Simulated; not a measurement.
# From formation energies to a reaction energy: CaSb4

All numbers below come from an electronic-structure code, DFT PBE, scalar-relativistic, plane waves, PAW. Settings: cutoff 420 eV, Γ-centred meshes spaced at most about 0.3 Å⁻¹, and about 0.25 Å⁻¹ or finer for metals (2π included), Gaussian smearing. No spin polarisation.

The zero of energy is the elements' standard structures at the same level; no fitted shifts are applied.

All energies are static (0 K, no zero-point motion). These runs have no spin–orbit coupling, which can matter for Sb.

A trial structure of CaSb4 (reached from: CrGa4 type (Im-3m); relaxed: space group Im-3m (No. 229), a = 6.891 Å) has a formation energy of -0.013 eV/atom. At its composition the lowest mixture among the elements and 4 reference phases computed alike (others may be missing) consists of these:

| phase | source | ΔE_f (eV/atom) |
| --- | --- | --- |
| Sb (solid) | element | -0.002 |
| CaSb2 (P2_1/m) | Materials Project | -0.619 |

The lowest database cell of Sb (-0.002) lies slightly below the reference, hence the non-zero entry.

**Question.** Write the balanced decomposition and find its energy per atom, per formula unit and per mole of formula units.

**Answer.** Balancing Ca and Sb gives CaSb4 → 2 Sb + CaSb2. The left side holds 5 atoms, and the products take 2/5 (Sb) and 3/5 (CaSb2) of them. The mixture therefore lies at 2/5 × (-0.002) + 3/5 × (-0.619) = -0.372 eV/atom. The reaction energy is -0.372 − (-0.013) = -0.359 eV/atom. Times 5 atoms that is -1.795 eV per CaSb4, and times 96.485 it is -173 kJ per mole of CaSb4. Decomposition is downhill, so the trial structure is unstable against this mixture.
